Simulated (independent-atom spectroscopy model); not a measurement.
# BaPbO₃: electron backscattering and penetration

Material: BaPbO₃, density 8.426 g/cm³ (from a cell in the Crystallography Open Database). Monte Carlo simulation with 6000 electron tracks, free-atom Dirac elastic cross sections and the Joy-Luo stopping power; no straggling, secondaries or channelling.

Beam tilt 0° from the normal.

```csv
beam (keV),backscatter coefficient,mean exit energy / beam energy,depth holding 99 % of tracks (nm),median deposition depth (nm),radius holding 90 % of exits (nm)
3,0.38,0.73,71,20,31
5,0.39,0.73,150,42,70
50,0.44,0.76,5000,1500,2600
```

Run: 1.7 s of CPU time on 1 thread of Intel(R) Xeon(R) Processor @ 2.60GHz (shared host), peak memory 0.87 GiB.
